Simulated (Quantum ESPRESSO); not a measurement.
```yaml
crystal:
  lattice:
    - [3.55069, 0.00000, 0.00000]
    - [-1.77534, 3.07498, 0.00000]
    - [0.00000, 0.00000, 4.55012]
  atoms:
    - { symbol: Cd, position: [0.00000, 0.00000, 0.00000] }
    - { symbol: H, position: [0.66667, 0.33333, 0.54498] }
    - { symbol: H, position: [0.33333, 0.66667, 0.45502] }
    - { symbol: O, position: [0.66667, 0.33333, 0.75899] }
    - { symbol: O, position: [0.33333, 0.66667, 0.24101] }
```
The cell was made here from a computed Materials Project entry: strained by -2 % along the unique axis and by +1 % across it, atoms relaxed (PBE without dispersion, pw.x of a modified build of Quantum ESPRESSO, symmetry kept). The parent is Cd(HO)2 in P-3m1; whether this form has been observed was not checked. Stability against distortions was not tested.

A lattice sum over point charges, one formal value an element (Cd +2, H +1, O -2), with no Sternheimer factor, costs far less than a self-consistent run. Taken along the main axis of each site's self-consistent tensor, it gives:

```json
[
 {"site": "Cd (atom 1)", "V along that axis, point charges (a.u.)": "0.044"},
 {"site": "H (atoms 2, 3)", "V along that axis, point charges (a.u.)": "-0.662"},
 {"site": "O (atoms 4, 5)", "V along that axis, point charges (a.u.)": "0.292"}
]
```

Problem. How do the values of the PAW reconstruction of the field gradient on a scalar-relativistic PBE ground state (Quantum ESPRESSO, JTH datasets) compare?

Solution. 
```
site  Vzz, PAW (a.u.)  PAW over point charges
----  ---------------  ----------------------
Cd              0.475                      11
H               0.426                    -0.6
O               1.107                     3.8
```
Along that axis the sign differs on H.  Cores are frozen. Against all-electron runs on small test molecules, this scheme's |Vzz| missed by −3 to +1 % on H, −2 to +6 % on O. Cd had no test against all-electron runs.
